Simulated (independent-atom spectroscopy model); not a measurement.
**YZr₅O₁₂: ion backscattering**

Material: YZr₅O₁₂, density 5.763 g/cm³ (from a DFT-relaxed cell). Calculated for a thin film: kinematic factor at the mean atomic weight, Rutherford cross section in the laboratory frame with L'Ecuyer screening, area = atoms × cross section. Energy loss, isotope splitting and nuclear resonances are left out, resolution is ideal, and atoms about as light as the ion give no peak.

Conditions: 0.2 MeV ¹H ions, scattering angle 170°.

```csv
energy (keV),assignment,relative intensity,kinematic factor,cross section (b/sr)
155.7,O,9.8,0.7786,2.08
191.2,Y,19.0,0.9560,48.4
191.4,Zr,100.0,0.9571,50.8
```

Q: How do the shares of the listed intensity compare with the atomic fractions?

A: Zr: 77.6 % of the intensity, 27.8 % of the atoms; Y: 14.8 % of the intensity, 5.6 % of the atoms; O: 7.6 % of the intensity, 66.7 % of the atoms. The Rutherford cross section grows roughly as Z².
